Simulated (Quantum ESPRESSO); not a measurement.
Ge3Si4, input and log of a self-consistent run

A calculation, not a measurement. The program is pw.x of Quantum ESPRESSO 7.5 (plane-wave density functional theory). The cell is made up: 7 atoms on a zincblende/diamond lattice with one site empty, with randomly drawn elements, strain and displacements, not relaxed. PseudoDojo standard norm-conserving files (v0.5 for PBE, v0.4.1 for LDA and PBEsol) set the functional; there is no spin polarisation, spin-orbit coupling or dispersion term, and the masses in the input are unused placeholders. A spin-polarised start on this cell or one of its family kept no moment.

Input:

```
&control calculation='scf', pseudo_dir='./dojo.nc.sr.pbe.v0_5.standard.upf', outdir='./o', disk_io='medium', tprnfor=.true., tstress=.true. /
&system ibrav=0, nat=7, ntyp=2, nbnd=39, ecutwfc=77.98206166, nosym=.true., tot_charge=0,
 occupations='smearing', smearing='fd', degauss=0.0073498644
/
&electrons conv_thr=7.350e-09, electron_maxstep=60, /
ATOMIC_SPECIES
Ge 1.0 Ge.upf
Si 1.0 Si.upf
CELL_PARAMETERS angstrom
5.7944 -0.0221 -0.0397
-0.0221 5.7089 -0.0124
-0.0397 -0.0124 5.7346
ATOMIC_POSITIONS angstrom
Ge -0.0461 2.8285 2.8475
Si 2.8815 -0.0522 2.8324
Ge 2.9386 2.8622 -0.1511
Si 1.4623 1.6538 1.2761
Si 1.4356 4.3908 4.1313
Si 4.2966 1.4883 4.3608
Ge 4.1424 4.1359 1.4374
K_POINTS automatic
6 6 6 1 1 1
```

The log is shortened where brackets say so; the opening notice, blank lines, dates and the lines on written files are dropped, and the path of the files is cut. It prints rydbergs, bohrs and kilobars, and counts compression as positive stress.

```
     Program PWSCF v.7.5
     Parallel version (MPI & OpenMP), running on       1 processor cores
     Number of MPI processes:                 1
     Threads/MPI process:                     1
     [start-up lines left out]
     bravais-lattice index     =            0
     lattice parameter (alat)  =      10.9502  a.u.
     unit-cell volume          =    1280.0636 (a.u.)^3
     number of atoms/cell      =            7
     number of atomic types    =            2
     number of electrons       =        58.00
     number of Kohn-Sham states=           39
     kinetic-energy cutoff     =      77.9821  Ry
     charge density cutoff     =     311.9282  Ry
     scf convergence threshold =      7.3E-09
     mixing beta               =       0.7000
     number of iterations used =            8  plain     mixing
     Exchange-correlation= PBE
                           (   1   4   3   4   0   0   0)
     [axes and pseudopotential details left out]
   Cartesian axes
     site n.     atom                  positions (alat units)
         1        Ge     tau(   1) = (  -0.0079557   0.4881287   0.4914076  )
         2        Si     tau(   2) = (   0.4972752  -0.0090084   0.4888018  )
         3        Ge     tau(   3) = (   0.5071292   0.4939445  -0.0260761  )
         4        Si     tau(   4) = (   0.2523566   0.2854047   0.2202231  )
         5        Si     tau(   5) = (   0.2477488   0.7577428   0.7129596  )
         6        Si     tau(   6) = (   0.7414862   0.2568435   0.7525656  )
         7        Ge     tau(   7) = (   0.7148752   0.7137534   0.2480595  )
     number of k points=   108  Fermi-Dirac smearing, width (Ry)=  0.0073
     Number of k-points >= 100: set verbosity='high' to print them.
     Dense  grid:   119037 G-vectors     FFT dimensions: (  64,  64,  64)
     Estimated max dynamical RAM per process >     147.23 MB
     Initial potential from superposition of free atoms
     starting charge      57.9951, renormalised to      58.0000
     Starting wfcs are   43 randomized atomic wfcs
     total cpu time spent up to now is       46.7 secs
     per-process dynamical memory:   117.8 Mb
     Self-consistent Calculation
     iteration #  1     ecut=    77.98 Ry     beta= 0.70
     Davidson diagonalization with overlap
     ethr =  1.00E-02,  avg # of iterations =  3.0
     Threshold (ethr) on eigenvalues was too large:
     Diagonalizing with lowered threshold
     Davidson diagonalization with overlap
     ethr =  1.91E-04,  avg # of iterations =  6.7
     total cpu time spent up to now is      339.8 secs
     total energy              =    -569.46522407 Ry
     estimated scf accuracy    <       0.12748871 Ry
     iteration #  2     ecut=    77.98 Ry     beta= 0.70
     Davidson diagonalization with overlap
     ethr =  2.20E-04,  avg # of iterations =  2.0
     total cpu time spent up to now is      444.9 secs
     total energy              =    -569.46712451 Ry
     estimated scf accuracy    <       0.04806411 Ry
     iteration #  3     ecut=    77.98 Ry     beta= 0.70
     Davidson diagonalization with overlap
     ethr =  8.29E-05,  avg # of iterations =  2.3
     total cpu time spent up to now is      545.6 secs
     total energy              =    -569.47696034 Ry
     estimated scf accuracy    <       0.03226345 Ry
     iteration #  4     ecut=    77.98 Ry     beta= 0.70
     Davidson diagonalization with overlap
     ethr =  5.56E-05,  avg # of iterations =  2.3
     total cpu time spent up to now is      654.7 secs
     total energy              =    -569.48283067 Ry
     estimated scf accuracy    <       0.00447369 Ry
     iteration #  5     ecut=    77.98 Ry     beta= 0.70
     Davidson diagonalization with overlap
     ethr =  7.71E-06,  avg # of iterations =  5.0
     total cpu time spent up to now is      778.2 secs
     total energy              =    -569.48369344 Ry
     estimated scf accuracy    <       0.00019040 Ry
     [iterations 6 to 7 left out]
     iteration #  8     ecut=    77.98 Ry     beta= 0.70
     Davidson diagonalization with overlap
     ethr =  1.85E-08,  avg # of iterations =  2.0
     total cpu time spent up to now is     1059.8 secs
     total energy              =    -569.48375983 Ry
     estimated scf accuracy    <       0.00000136 Ry
     iteration #  9     ecut=    77.98 Ry     beta= 0.70
     Davidson diagonalization with overlap
     ethr =  2.35E-09,  avg # of iterations =  2.0
     total cpu time spent up to now is     1146.4 secs
     total energy              =    -569.48376012 Ry
     estimated scf accuracy    <       0.00000005 Ry
     iteration # 10     ecut=    77.98 Ry     beta= 0.70
     Davidson diagonalization with overlap
     ethr =  7.98E-11,  avg # of iterations =  4.0
     total cpu time spent up to now is     1253.9 secs
     total energy              =    -569.48376013 Ry
     estimated scf accuracy    <       0.00000002 Ry
     iteration # 11     ecut=    77.98 Ry     beta= 0.70
     Davidson diagonalization with overlap
     ethr =  3.12E-11,  avg # of iterations =  2.0
     total cpu time spent up to now is     1344.8 secs
     total energy              =    -569.48376014 Ry
     estimated scf accuracy    <       0.00000001 Ry
     iteration # 12     ecut=    77.98 Ry     beta= 0.70
     Davidson diagonalization with overlap
     ethr =  2.00E-11,  avg # of iterations =  2.0
     total cpu time spent up to now is     1424.9 secs
     End of self-consistent calculation
     Number of k-points >= 100: set verbosity='high' to print the bands.
     the Fermi energy is     5.3494 ev
!    total energy              =    -569.48376014 Ry
     estimated scf accuracy    <          3.7E-10 Ry
     smearing contrib. (-TS)   =      -0.00629337 Ry
     internal energy E=F+TS    =    -569.47746677 Ry
     The total energy is F=E-TS. E is the sum of the following terms:
     one-electron contribution =    -406.80263420 Ry
     hartree contribution      =     231.76619693 Ry
     xc contribution           =    -142.62247193 Ry
     ewald contribution        =    -251.81855757 Ry
     convergence has been achieved in  12 iterations
     Forces acting on atoms (cartesian axes, Ry/au):
     atom    1 type  1   force =     0.00835150    0.00991144    0.00720097
     atom    2 type  2   force =    -0.00102383    0.06617569   -0.01507375
     atom    3 type  1   force =    -0.05492966    0.03548209   -0.02470661
     atom    4 type  2   force =     0.00160300   -0.05471644    0.03485193
     atom    5 type  2   force =    -0.01032539   -0.02317651    0.02150769
     atom    6 type  2   force =     0.03312304   -0.06348837   -0.04690314
     atom    7 type  1   force =     0.02320134    0.02981211    0.02312291
     Total force =     0.155952     Total SCF correction =     0.000120
     Computing stress (Cartesian axis) and pressure
          total   stress  (Ry/bohr**3)                   (kbar)     P=      -33.73
  -0.00022424   0.00001551  -0.00012178          -32.99        2.28      -17.91
   0.00001551  -0.00020680   0.00006943            2.28      -30.42       10.21
  -0.00012178   0.00006943  -0.00025683          -17.91       10.21      -37.78
     init_run     :     44.62s CPU     46.67s WALL (       1 calls)
     electrons    :   1292.33s CPU   1378.21s WALL (       1 calls)
     forces       :     11.40s CPU     11.55s WALL (       1 calls)
     stress       :     42.13s CPU     42.30s WALL (       1 calls)
     [timing details left out]
     PWSCF        :  23m10.81s CPU  24m39.47s WALL
     JOB DONE.
```

In other units: free energy -7748.221 eV for the cell, pressure -3.37 GPa, largest force component 1.701 eV/Å. A rerun of this cell at 1347 eV and a 8 x 8 x 8 mesh moved values by no more than 0.003 eV in energy, 0.02 GPa in stress and 0.004 eV/Å in force.